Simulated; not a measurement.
Here is the system:

SiMo2C:
```xyz
8
Lattice="3.0707 0.0000 0.0000 -1.5354 2.6593 0.0000 0.0000 0.0000 12.3360" Properties=species:S:1:pos:R:3 pbc="T T T"
Si     1.5354     0.8864     3.0840
Si     0.0000     1.7729     9.2520
Mo     1.5354     0.8864    11.1874
Mo     0.0000     1.7729     1.1485
Mo     0.0000     1.7729     5.0194
Mo     1.5354     0.8864     7.3165
C      0.0000     0.0000     0.0000
C      0.0000     0.0000     6.1680
```

This is the PBEsol-relaxed structure. x, y and z are the axes in which the lattice vectors are written.

Task: All from DFT-PBEsol with PAW potentials, unless another level is named. Give the bulk modulus (Birch–Murnaghan fit).

Result: 236 GPa.

Task: Give the elastic constants (relaxed ions, GPa).

Result: C11 = 332, C12 = 158, C13 = 209, C33 = 369, C44 = 140.

Space group P6_3/mmc. The start of the workflow was typed in or built on a structure type; neither database checked (COD, Materials Project) lists it. Its standing as an ambient phase is unchecked. The cell was relaxed with PBEsol under the symmetry of its start; its stability against distortions is not shown here. The run is not spin-polarised. As this level gives no gap, shear constants depend on the k-mesh and smearing (Fermi–Dirac, 0.1 eV here).

Potentials: the earlier of the program's two PAW sets. The files were generated under PBE; for other functionals the program regenerates the frozen cores, and for LDA and PBEsol the local potential too.
